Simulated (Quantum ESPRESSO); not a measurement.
SiO2, space group I-42d (No. 122):

```yaml
crystal:
  lattice:
    - [-2.47729, 2.47729, 3.65567]
    - [2.47729, -2.47729, 3.65567]
    - [2.47729, 2.47729, -3.65567]
  atoms:
    - { symbol: Si, position: [0.00000, 0.00000, 0.00000] }
    - { symbol: Si, position: [0.75000, 0.25000, 0.50000] }
    - { symbol: O, position: [0.37500, 0.22179, 0.34679] }
    - { symbol: O, position: [0.77821, 0.12500, 0.15321] }
    - { symbol: O, position: [0.87500, 0.02821, 0.65321] }
    - { symbol: O, position: [0.97179, 0.62500, 0.84679] }
```
The cell comes from the Materials Project (a computed structure). It is SiO2 in I-42d; whether this form has been observed was not checked. Stability against distortions was not tested. Forces on the atoms reach 0.14 eV/Å at this level.

| site | Wyckoff letter | site symmetry |
|---|---|---|
| Si | a | -4 |
| O | d | 2 |

Cores are frozen. Against all-electron runs on small test molecules, this scheme's |Vzz| missed by −2 to +6 % on O.

Problem. Where does symmetry force the field gradient to vanish or to be axial, and what does PBE PAW (JTH datasets; density from pw.x of a modified build of Quantum ESPRESSO, gradients reconstructed from it by a script) give?

Solution. 
```json
[
 {"site": "Si", "by symmetry": "axial, η = 0 (an axis of order 3 or more)", "Vzz (a.u.)": "under 0.02", "η_Q": "–"},
 {"site": "O", "by symmetry": "η is free", "Vzz (a.u.)": "0.925", "η_Q": "0.18"}
]
```
